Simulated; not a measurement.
MoS2 (R3m), relaxed and computed with several functionals (plane waves, PAW).

| functional | a (Å) | c (Å) | V (Å³/atom) | gap (eV) | ΔH_f (eV/atom) |
|---|---|---|---|---|---|
| r²SCAN+D4 | 3.176 | 18.671 | 18.13 | 1.03 | -1.00 |
| PBE+D3(BJ) | 3.153 | 17.997 | 17.22 | 0.77 | -0.93 |
| LDA | 3.126 | 17.973 | 16.90 | 0.70 | -1.01 |

Weakly bound layers, chains or molecules computed without a dispersion correction, so cells and soft constants are ill determined: MoS2, R3m (Mo on 3a, S on 3a, S on 3a) with LDA. All cells were relaxed under the symmetry of their starts (and spin orders); stability against distortions was not tested throughout. Rows with no word on spin ran without spin polarisation. Scalar-relativistic: spin–orbit coupling is off unless named, which matters more the heavier the elements.

Potentials: the earlier of the program's two PAW sets. The files were generated under PBE; for other functionals the program regenerates the frozen cores, and for LDA and PBEsol the local potential too.

The program is a plane-wave DFT code.

Formation energies count from the lowest solids of the elements computed at the same level, not from gases.
